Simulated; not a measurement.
Input:

Input:
```yaml
crystal:
  lattice:
    - [0.0, 5.5427676938, 5.5427676938]
    - [5.5427676938, 0.0, 5.5427676938]
    - [5.5427676938, 5.5427676938, 0.0]
  atoms:
    - { symbol: Ti, position: [0.2978388538, 0.7021611462, 0.2978388538] }
    - { symbol: Ti, position: [0.7021611462, 0.2978388538, 0.7021611462] }
    - { symbol: Ti, position: [0.2978388538, 0.7021611462, 0.7021611462] }
    - { symbol: Ti, position: [0.7021611462, 0.2978388538, 0.2978388538] }
    - { symbol: Ti, position: [0.2978388538, 0.2978388538, 0.7021611462] }
    - { symbol: Ti, position: [0.7021611462, 0.7021611462, 0.2978388538] }
    - { symbol: Si, position: [0.0, 0.0, 0.0] }
    - { symbol: Si, position: [0.5, 0.0, 0.5] }
    - { symbol: Si, position: [0.0, 0.5, 0.5] }
    - { symbol: Si, position: [0.0, 0.5, 0.0] }
    - { symbol: Si, position: [0.5, 0.0, 0.0] }
    - { symbol: Si, position: [0.5, 0.5, 0.0] }
    - { symbol: Si, position: [0.0, 0.0, 0.5] }
    - { symbol: Ni, position: [0.0016997437, 0.6661000854, 0.6661000854] }
    - { symbol: Ni, position: [0.9983002563, 0.3338999146, 0.3338999146] }
    - { symbol: Ni, position: [0.3338999146, 0.3338999146, 0.9983002563] }
    - { symbol: Ni, position: [0.6661000854, 0.6661000854, 0.0016997437] }
    - { symbol: Ni, position: [0.6661000854, 0.0016997437, 0.6661000854] }
    - { symbol: Ni, position: [0.3338999146, 0.9983002563, 0.3338999146] }
    - { symbol: Ni, position: [0.3338999146, 0.3338999146, 0.3338999146] }
    - { symbol: Ni, position: [0.6661000854, 0.6661000854, 0.6661000854] }
    - { symbol: Ni, position: [0.6465495963, 0.1178168012, 0.1178168012] }
    - { symbol: Ni, position: [0.3534504037, 0.8821831988, 0.8821831988] }
    - { symbol: Ni, position: [0.8821831988, 0.8821831988, 0.3534504037] }
    - { symbol: Ni, position: [0.1178168012, 0.1178168012, 0.6465495963] }
    - { symbol: Ni, position: [0.1178168012, 0.6465495963, 0.1178168012] }
    - { symbol: Ni, position: [0.8821831988, 0.3534504037, 0.8821831988] }
    - { symbol: Ni, position: [0.8821831988, 0.8821831988, 0.8821831988] }
    - { symbol: Ni, position: [0.1178168012, 0.1178168012, 0.1178168012] }
kpoints:
  mp_grid: { grid: [7, 7, 7] }
hamiltonian:
  xc: r2scan
  pseudopotentials: { kind: paw }
scf:
  occupations: { method: gaussian, width: 0.05 }
relax:
  f_tol: 0.01
  max_steps: 60
  cell: { stress_tol: 0.03 }
output: { eigenvalues: true }
```

Output (shortened):

```
Pseudopotential: Ti, paw, valence charge 12
Pseudopotential: Si, paw, valence charge 4
Pseudopotential: Ni, paw, valence charge 18
Functional definition: r2SCAN
Crystal: 29 atoms, lattice volume = 340.573 Å³
Basis set: ecut = 500 eV, 8657 PW (Γ), exchange–correlation on 240×240×240 points (64 copies of the dense FFT grid, shifted against one another)
Bands: 233, of which v1, the nominal top of the filled ones, is band 194 counted from 1 (193 counted from 0)
Symmetry: 48 space group operations
Space group: Fm-3m (ITA 225), of the structure as read, at distance tolerance 7.0e-5 Å
k-points: 20 of 343
SCF iter   1: F=—  HF=-113045.300110 eV  |F-HF|=—  |Δ(HF+E_count)|=         —  Δρ=5.02e-2  dr2=1.20e1  dr2_τ=1.10e0  ethr=1.77e-3  ⟨swp⟩=4.8  Hψ=16254  notcnv=0  defer=260
preconditioner: auto → Kerker (q_TF=auto, 2.788 Å⁻¹)
SCF iter   2: F=—  HF=-113046.586717 eV  |F-HF|=—  |Δ(HF+E_count)|=    1.29e0  Δρ=7.42e-2  dr2=1.60e1  dr2_τ=3.69e-1  ethr=1.77e-3  ⟨swp⟩=3.0  Hψ=7590  notcnv=0  defer=626
SCF iter   3: F=—  HF=-113045.459527 eV  |F-HF|=—  |Δ(HF+E_count)|=    1.13e0  Δρ=1.52e-2  dr2=4.03e-1  dr2_τ=8.66e-3  ethr=1.77e-3  ⟨swp⟩=3.5  Hψ=6051  notcnv=0  defer=626
SCF iter   4: F=—  HF=-113045.433476 eV  |F-HF|=—  |Δ(HF+E_count)|=   2.61e-2  Δρ=1.40e-2  dr2=5.55e-1  dr2_τ=2.84e-3  ethr=1.04e-4  ⟨swp⟩=3.0  Hψ=9254  notcnv=0  defer=620
SCF iter   5: F=—  HF=-113045.401111 eV  |F-HF|=—  |Δ(HF+E_count)|=   3.24e-2  Δρ=5.33e-3  dr2=7.13e-2  dr2_τ=2.34e-3  ethr=1.04e-4  ⟨swp⟩=2.2  Hψ=5860  notcnv=0  defer=620
SCF iter   6: F=—  HF=-113045.402346 eV  |F-HF|=—  |Δ(HF+E_count)|=   1.23e-3  Δρ=1.23e-3  dr2=1.26e-2  dr2_τ=1.30e-4  ethr=1.84e-5  ⟨swp⟩=2.0  Hψ=6628  notcnv=0  defer=620
SCF iter   7: F=—  HF=-113045.402176 eV  |F-HF|=—  |Δ(HF+E_count)|=   1.70e-4  Δρ=1.26e-3  dr2=5.00e-3  dr2_τ=1.55e-4  ethr=3.24e-6  ⟨swp⟩=2.0  Hψ=6760  notcnv=0  defer=620
SCF iter   8: F=—  HF=-113045.401822 eV  |F-HF|=—  |Δ(HF+E_count)|=   3.53e-4  Δρ=2.11e-4  dr2=1.80e-4  dr2_τ=3.84e-6  ethr=1.29e-6  ⟨swp⟩=2.0  Hψ=5359  notcnv=0  defer=620
SCF iter  13: F=-113045.402357 eV  HF=-113045.402357 eV  |F-HF|=3.62e-8  |Δ(HF+E_count)|=   2.16e-8  Δρ=3.87e-6  dr2=4.27e-8  dr2_τ=2.54e-10  ethr=2.58e-11  ⟨swp⟩=9.8  Hψ=23073  notcnv=0
SCF 1 converged in 13 iterations: F = -113045.402357 eV  dr2 = 4.27e-8
relax step   1: F+E_penalty+E_count = -113045.40235677 eV  Δ(F+E_penalty+E_count) = +0.000e0 eV  max|allowed force component| = 6.820e-3 eV/Å  Δτ_max = 0.0000 Å  P = +0.008 GPa  Ω = 340.573 Å³  (13 SCF iters, dr2 threshold 1.00e-7 eV, accepted)
Crystal: 29 atoms, lattice volume = 340.573 Å³
iter 1 solved again at ethr=3.93e-8 eV; its pass at ethr=3.10e-3 eV (dr2=1.52e-4 eV) is discarded
SCF iter   1: F=—  HF=-113045.401780 eV  |F-HF|=—  |Δ(HF+E_count)|=         —  Δρ=4.22e-6  dr2=4.89e-8  dr2_τ=2.84e-10  ethr=3.93e-8  ⟨swp⟩=4.0  Hψ=32108  notcnv=0
preconditioner: auto → Kerker (q_TF=auto, 2.788 Å⁻¹)
SCF iter   2: F=—  HF=-113045.402357 eV  |F-HF|=—  |Δ(HF+E_count)|=   5.77e-4  Δρ=8.60e-6  dr2=2.03e-7  dr2_τ=8.26e-10  ethr=1.26e-11  ⟨swp⟩=3.0  Hψ=12194  notcnv=0
SCF iter   3: F=—  HF=-113045.402357 eV  |F-HF|=—  |Δ(HF+E_count)|=   1.38e-8  Δρ=1.21e-6  dr2=5.56e-9  dr2_τ=7.85e-11  ethr=1.26e-11  ⟨swp⟩=2.0  Hψ=6445  notcnv=0
SCF iter   4: F=—  HF=-113045.402357 eV  |F-HF|=—  |Δ(HF+E_count)|=  8.73e-10  Δρ=2.15e-6  dr2=1.49e-8  dr2_τ=8.99e-11  ethr=1.43e-12  ⟨swp⟩=2.0  Hψ=6490  notcnv=0  recentre
SCF iter   5: F=—  HF=-113045.402357 eV  |F-HF|=—  |Δ(HF+E_count)|=  9.17e-10  Δρ=3.65e-7  dr2=8.88e-10  dr2_τ=4.10e-11  ethr=1.43e-12  ⟨swp⟩=2.0  Hψ=6307  notcnv=0
SCF iter   6: F=—  HF=-113045.402357 eV  |F-HF|=—  |Δ(HF+E_count)|=  2.91e-11  Δρ=3.45e-7  dr2=4.47e-10  dr2_τ=2.30e-12  ethr=1.00e-12  ⟨swp⟩=2.0  Hψ=5373  notcnv=0
SCF iter   7: F=-113045.402357 eV  HF=-113045.402357 eV  |F-HF|=1.02e-10  |Δ(HF+E_count)|=  4.37e-11  Δρ=1.82e-7  dr2=7.96e-11  dr2_τ=6.28e-13  ethr=1.00e-12  ⟨swp⟩=3.0  Hψ=17103  notcnv=0
SCF 2 converged in 7 iterations: F = -113045.402357 eV  dr2 = 7.96e-11
relax step   2: F+E_penalty+E_count = -113045.40235680 eV  Δ(F+E_penalty+E_count) = -3.312e-8 eV  max|allowed force component| = 6.843e-3 eV/Å  Δτ_max = 0.0000 Å  P = +0.008 GPa  Ω = 340.573 Å³  stress off target by 7.50e-3 GPa  SCF on the basis re-selected …
basis re-selected at this cell: Δ(F+E_penalty+E_count) = -3.312e-8 eV, ΔP =  0.000 GPa vs the last step
the relaxation is at rest under the 48 symmetry operations that the run kept from its start: a minimum is not shown …
SCF converged after 7 iterations
Free energy (F): -113045.402357 eV
Harris-Foulkes:  -113045.402357 eV  (|F-HF|=1.02e-10)
Internal energy: -113045.383034 eV  (E = F + TS)
E sigma→0 (E₀):  -113045.392695 eV
Entropy (-TS):   -0.019323 eV (-0.666 meV/atom)
Fermi energy:    16.662779 eV
--- Per-component energies (eV) ---
  E_band       = -5972.351980
  E_kinetic    = 6501.551763
  E_local      = -71151.671426  (includes V_loc(G=0)·N_el)
  E_nonlocal   = 10424.176578
  E_hartree    = 30582.501036
  E_xc         = -2216.086064
  E_vxc        = -3078.496783  (∫ρ·V_xc dr)
  E_paw        = -36271.322545  (= ΣΔE_a)
  E_vpaw       = -10047.264883  (= ΣTr[D̂ρ^β])
  E_aug_tail   = 0.004284  (compensation charges beyond the density's cutoff)
  E_vtau       = 214.345240  (kinetic-family band-sum trace: ∫τ·v_τ [+ j·A + Jᵃ·Aᵃ] dr)
  E_ewald      = -50907.679789
  E_core_change = -6.856871  (= ΣΔE_core)
  E_smearing   = -0.019323  (= −TS)
  E_closure    = 0.000000  (closes the sum)
  Σ components = -113045.402357   (vs F -113045.402357, Δ=0.00e0)
  [band-id]    e_kinetic+e_local+e_nonlocal+2·e_hartree+e_vxc+e_vpaw+e_augmentation_tail+e_vtau = -5972.353155   (vs E_band -5972.351980, Δ=-1.17e-3)
--- Forces (eV/Å), atoms counted from 1 ---
  atom   1  Ti     0.00000000     0.00684271     0.00000000
  atom   2  Ti     0.00000000    -0.00684271     0.00000000
  atom   3  Ti    -0.00684271     0.00000000     0.00000000
  atom   4  Ti     0.00684271     0.00000000     0.00000000
  atom   5  Ti     0.00000000     0.00000000     0.00684271
  atom   6  Ti     0.00000000     0.00000000    -0.00684271
  atom   7  Si     0.00000000     0.00000000     0.00000000
  atom   8  Si     0.00000000     0.00000000     0.00000000
  atom   9  Si     0.00000000     0.00000000     0.00000000
  atom  10  Si     0.00000000     0.00000000     0.00000000
  atom  11  Si     0.00000000     0.00000000     0.00000000
  atom  12  Si     0.00000000     0.00000000     0.00000000
  atom  13  Si     0.00000000     0.00000000     0.00000000
  atom  14  Ni    -0.00461785     0.00461785     0.00461785
  atom  15  Ni     0.00461785    -0.00461785    -0.00461785
  atom  16  Ni    -0.00461785    -0.00461785     0.00461785
  atom  17  Ni     0.00461785     0.00461785    -0.00461785
  atom  18  Ni     0.00461785    -0.00461785     0.00461785
  atom  19  Ni    -0.00461785     0.00461785    -0.00461785
  atom  20  Ni     0.00461785     0.00461785     0.00461785
  atom  21  Ni    -0.00461785    -0.00461785    -0.00461785
  atom  22  Ni    -0.00208133     0.00208133     0.00208133
  atom  23  Ni     0.00208133    -0.00208133    -0.00208133
  atom  24  Ni    -0.00208133    -0.00208133     0.00208133
  atom  25  Ni     0.00208133     0.00208133    -0.00208133
  atom  26  Ni     0.00208133    -0.00208133     0.00208133
  atom  27  Ni    -0.00208133     0.00208133    -0.00208133
  atom  28  Ni     0.00208133     0.00208133     0.00208133
  atom  29  Ni    -0.00208133    -0.00208133    -0.00208133
  max |Σ_I F_I| component: 2.99e-17 eV/Å
--- Stress (GPa, compression-positive) ---
        0.007503       0.000000       0.000000
        0.000000       0.007503       0.000000
        0.000000       0.000000       0.007503
  P = ⅓ Tr σ = 0.0075 GPa (0.075 kbar)
--- Band table (eV; the first three rows and the last of 20) ---
  k-point 0: bands = ["-90.5576", "-90.5574", "-90.5518", "-90.5518", "-90.5518", "-90.5517", "-90.5517", "-90.5517", "-90.3951", "-90.3922", "-90.3922", "-90.3922", "-90.3892", "-90.3892", "-90.3892", "-90.3858", "-49.5272", "-49.5272", "-49.5272", …
  k-point 1: bands = ["-90.5576", "-90.5574", "-90.5518", "-90.5518", "-90.5518", "-90.5517", "-90.5517", "-90.5517", "-90.3951", "-90.3922", "-90.3922", "-90.3922", "-90.3892", "-90.3892", "-90.3892", "-90.3858", "-49.5274", "-49.5272", "-49.5272", …
  k-point 2: bands = ["-90.5576", "-90.5575", "-90.5518", "-90.5518", "-90.5518", "-90.5517", "-90.5517", "-90.5517", "-90.3952", "-90.3922", "-90.3922", "-90.3921", "-90.3892", "-90.3892", "-90.3891", "-90.3859", "-49.5276", "-49.5273", "-49.5273", …
  k-point 19: bands = ["-90.5575", "-90.5575", "-90.5518", "-90.5518", "-90.5518", "-90.5518", "-90.5518", "-90.5518", "-90.3954", "-90.3922", "-90.3921", "-90.3921", "-90.3892", "-90.3891", "-90.3890", "-90.3861", "-49.5285", "-49.5277", "-49.5272", …
--- Relaxed structure (1 steps of the walk, 1 accepted, 1 SCFs on fresh bases) ---
  F+E_penalty+E_count = -113045.40235680 eV   max|allowed force component| = 6.843e-3 eV/Å   (the final SCF, on the basis selected at the relaxed cell)
  cell:  # Å, volume = 340.5729 Å³
    - [0.0, 5.5427676938, 5.5427676938]
    - [5.5427676938, 0.0, 5.5427676938]
    - [5.5427676938, 5.5427676938, 0.0]
  atoms:
    - { symbol: Ti, position: [0.2978388538, 0.7021611461999999, 0.2978388538] }
    - { symbol: Ti, position: [0.7021611461999999, 0.29783885379999997, 0.7021611461999999] }
    - { symbol: Ti, position: [0.29783885379999997, 0.7021611461999999, 0.7021611461999999] }
    - { symbol: Ti, position: [0.7021611461999999, 0.2978388538, 0.2978388538] }
    - { symbol: Ti, position: [0.2978388538, 0.2978388538, 0.7021611461999999] }
    - { symbol: Ti, position: [0.7021611461999999, 0.7021611461999999, 0.29783885379999997] }
    - { symbol: Si, position: [0.0, 0.0, 0.0] }
    - { symbol: Si, position: [0.49999999999999994, 0.0, 0.4999999999999999] }
    - { symbol: Si, position: [0.0, 0.49999999999999994, 0.4999999999999999] }
    - { symbol: Si, position: [0.0, 0.49999999999999994, 0.0] }
    - { symbol: Si, position: [0.49999999999999994, 0.0, 0.0] }
    - { symbol: Si, position: [0.49999999999999994, 0.49999999999999994, 0.0] }
    - { symbol: Si, position: [0.0, 0.0, 0.49999999999999994] }
    - { symbol: Ni, position: [0.0016997437250000358, 0.6661000854249999, 0.6661000854249999] }
    - { symbol: Ni, position: [0.9983002562749999, 0.33389991457499996, 0.3338999145749999] }
    - { symbol: Ni, position: [0.33389991457499996, 0.33389991457499996, 0.9983002562749999] }
    - { symbol: Ni, position: [0.6661000854249999, 0.6661000854249999, 0.0016997437250000358] }
    - { symbol: Ni, position: [0.6661000854249999, 0.0016997437250000358, 0.6661000854249999] }
    - { symbol: Ni, position: [0.33389991457499996, 0.9983002562749999, 0.3338999145749999] }
    - { symbol: Ni, position: [0.33389991457499996, 0.33389991457499996, 0.33389991457499996] }
    - { symbol: Ni, position: [0.6661000854249999, 0.6661000854249999, 0.6661000854249999] }
    - { symbol: Ni, position: [0.6465495963249999, 0.11781680122500005, 0.11781680122500005] }
    - { symbol: Ni, position: [0.353450403675, 0.8821831987749998, 0.8821831987749998] }
    - { symbol: Ni, position: [0.8821831987749998, 0.8821831987749998, 0.353450403675] }
    - { symbol: Ni, position: [0.11781680122500003, 0.11781680122500003, 0.6465495963249999] }
    - { symbol: Ni, position: [0.11781680122500005, 0.6465495963249999, 0.11781680122500005] }
    - { symbol: Ni, position: [0.8821831987749998, 0.353450403675, 0.8821831987749998] }
    - { symbol: Ni, position: [0.8821831987749998, 0.8821831987749998, 0.8821831987749998] }
    - { symbol: Ni, position: [0.11781680122500003, 0.11781680122500003, 0.11781680122500003] }
```

Cost: very roughly 7 core-minutes on shared cores.

The first step of the workflow began from a Materials Project structure, measured or hypothetical; the Crystallography Open Database copy checked does not list it. Its standing as an ambient phase is unchecked. The cell was relaxed with r²SCAN under the symmetry of its start; its stability against distortions is not shown here. The run is not spin-polarised.

Potentials: the later of the program's two PAW sets.

The program is a plane-wave DFT code.
